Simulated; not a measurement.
Crystals of one structure type (anti-perovskite), relaxed and computed with PBE in a plane-wave PAW code.

```json
[
 {"crystal": "ScNi3N", "a (Å)": "3.871", "ΔH_f (eV/atom)": "-0.29", "B₀ by P(V) fit (GPa)": "180", "spin order, net moment (μB/atom)": "moments vanished"},
 {"crystal": "AlRh3N", "a (Å)": "4.035", "ΔH_f (eV/atom)": "-0.12", "B₀ by P(V) fit (GPa)": "220", "spin order, net moment (μB/atom)": "moments vanished"},
 {"crystal": "ScRh3N", "a (Å)": "(withheld)", "ΔH_f (eV/atom)": "(withheld)", "B₀ by P(V) fit (GPa)": "(withheld)", "spin order, net moment (μB/atom)": "moments vanished"},
 {"crystal": "ScPd3N", "a (Å)": "4.203", "ΔH_f (eV/atom)": "-0.20", "B₀ by P(V) fit (GPa)": "159", "spin order, net moment (μB/atom)": "not spin-polarised"}
]
```

Fill in the missing entries.


- ScRh3N, a (Å): 4.099
- ScRh3N, ΔH_f (eV/atom): -0.35
- ScRh3N, B₀ by P(V) fit (GPa): 206

Typed or built starts, not in the databases checked: ScNi3N, anti-perovskite; AlRh3N, anti-perovskite; ScRh3N, anti-perovskite; ScPd3N, anti-perovskite. Began spin-polarised and lost the moments: ScNi3N, anti-perovskite; AlRh3N, anti-perovskite; ScRh3N, anti-perovskite. All cells were relaxed under the symmetry of their starts (and spin orders); stability against distortions was not tested throughout. Named crystals with no word on spin ran without spin polarisation. Scalar-relativistic: spin–orbit coupling is off unless named, which matters more the heavier the elements.

Potentials: the earlier of the program's two PAW sets.

Formation energies count from the lowest solids of the elements computed at the same level, not from gases.
